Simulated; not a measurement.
MoN (rock salt, space group No. 225) at seven volumes, PBE (plane waves, PAW), scaled uniformly. One row is withheld.

```json
[
 {"V (Å³/atom)": "9.266", "P (GPa)": "38.24"},
 {"V (Å³/atom)": "9.572", "P (GPa)": "23.34"},
 {"V (Å³/atom)": "9.877", "P (GPa)": "10.72"},
 {"V (Å³/atom)": "10.183", "P (GPa)": "0.02"},
 {"V (Å³/atom)": "10.488", "P (GPa)": "-9.04"},
 {"V (Å³/atom)": "10.794", "P (GPa)": "-16.72"},
 {"V (Å³/atom)": "11.099", "P (GPa)": "?"}
]
```

Fit the shown pressures and predict the withheld one.

P = (3/2)B₀(x^(7/2) − x^(5/2))[1 + (3/4)(B′ − 4)(x − 1)] with x = (V₀/V)^(2/3). Least squares on the six rows gives V₀ = 10.184 Å³/atom, B₀ = 327 GPa, B′ = 4.49. At V = 11.099, x = 0.9443 and P = -23.20 GPa. The run itself gave -23.22 GPa.

Space group Fm-3m (rock salt). A made-up cell: these elements were put on the sites of a structure type; the Crystallography Open Database copy checked does not list it. COD files the formula under space group No. 186, so this cell is another polymorph or a model. Whether it is the stable phase at ambient conditions was not checked. Symmetry was held in the PBE relaxation; whether a distortion lowers the energy is not shown. No spin polarisation was allowed.

Potentials: the later of the program's two PAW sets.
